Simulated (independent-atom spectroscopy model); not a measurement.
## X-ray reflectivity of ZnSe / InP / AlAs / CeO₂ / SiO₂

Calculated: specular X-ray reflectivity by Parratt recursion with Névot-Croce roughness and Henke factors; no beam divergence or background; θ is the grazing angle of incidence, not 2θ. Photon energy 17479.3 eV; layers from the top.

```
layer  density (g/cm³)  thickness (nm)  roughness of its top (nm)
 ZnSe             4.99            6.99                       0.84
  InP              4.7            10.8                       0.21
 AlAs              3.6            21.1                       0.16
 CeO₂             7.15            28.5                       0.62
 SiO₂              2.2       substrate                       0.81
```

```tsv
θ (°)	log₁₀ R
0.06	-0.02
0.07	-0.03
0.08	-0.04
0.09	-0.04
0.1	-0.05
0.11	-0.06
0.12	-0.09
0.13	-0.30
0.14	-0.17
0.15	-0.42
0.16	-0.49
0.17	-0.53
0.18	-1.90
0.19	-1.41
0.2	-0.82
0.21	-1.62
0.22	-1.63
0.23	-3.10
0.24	-1.45
0.25	-1.53
0.26	-3.39
0.27	-2.57
0.28	-2.98
0.29	-1.88
0.3	-2.02
0.31	-4.28
0.32	-2.51
0.33	-2.84
0.34	-2.68
0.35	-2.46
0.36	-3.08
0.37	-2.80
0.38	-2.80
0.39	-3.45
0.4	-3.00
0.41	-3.51
0.42	-3.39
0.43	-2.72
0.44	-2.94
0.45	-4.04
0.46	-3.86
0.47	-5.99
0.48	-3.43
0.49	-3.17
0.5	-3.80
0.51	-4.33
0.52	-3.70
0.53	-3.99
0.54	-3.59
0.55	-3.48
```

The reflectivity stays below one half from 0.15° on. Away from its ends the grid shows 14 minima deeper than 0.02 in log₁₀ R, and log₁₀ R is -3.5 at 0.55°. Above the critical angle this step would barely resolve the fastest fringes.
